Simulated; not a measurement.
Given:

ZnF2:
```yaml
crystal:
  lattice:
    - [4.80082, 0.00000, 0.00000]
    - [0.00000, 4.80082, 0.00000]
    - [0.00000, 0.00000, 3.17520]
  atoms:
    - { symbol: Zn, position: [0.50000, 0.50000, 0.50000] }
    - { symbol: Zn, position: [0.00000, 0.00000, 0.00000] }
    - { symbol: F, position: [0.69563, 0.69563, 0.00000] }
    - { symbol: F, position: [0.30437, 0.30437, 0.00000] }
    - { symbol: F, position: [0.80437, 0.19563, 0.50000] }
    - { symbol: F, position: [0.19563, 0.80437, 0.50000] }
```

This is the PBE-relaxed structure.

All from DFT-PBE with PAW potentials, unless another level is named. Give the band gap.

3.52 eV (smallest direct gap 3.53 eV).

Next, the electron effective mass?

0.41, 0.45, 0.45 mₑ (principal values).

What about the weight of the conduction-edge state by species (Voronoi cells)?

F 54 %, Zn 46 %.

Space group P4_2/mnm (rutile). Symmetry was held in the PBE relaxation.

Potentials: the later of the program's two PAW sets.
